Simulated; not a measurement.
Formation energies at 0 K from PBE (plane waves, PAW), against the elements in the same set-up, with no fitted corrections:

| phase | ΔH_f (eV/atom) |
|---|---|
| AlPt, rock salt (hypothetical) | -0.603 |
| Al2Pt, fluorite or antifluorite type | -0.883 |

Problem. Is Al3Pt2, La2O3 or Ni2Al3 type stable against these phases and the elements? Estimate its formation energy too.

Solution. Its ΔH_f is -0.986 eV/atom. The lowest competing mixture is 0.90 Al2Pt + 0.10 Pt (fractions of atoms) at -0.795 eV/atom, so it lies 191 meV/atom below it and is stable within this set. The known form of AlPt (FeSi type) is missing here. It lies lower than rock salt and would compete more strongly, so this margin overstates the stability against the real phases. The full set behind this holds at least three quarters of the ordered compounds of these elements in the selection from the Crystallography Open Database that was checked; others could change the result.

Typed or built starts, not in the databases checked: AlPt, rock salt. Standing as an ambient phase not checked: Al3Pt2, La2O3 or Ni2Al3 type. All cells were relaxed under the symmetry of their starts (and spin orders); stability against distortions was not tested throughout. Rows with no word on spin ran without spin polarisation. Spin–orbit coupling is left out wherever it is not named.

Potentials: the later of the program's two PAW sets.

Formation energies count from the lowest solids of the elements computed at the same level, not from gases.
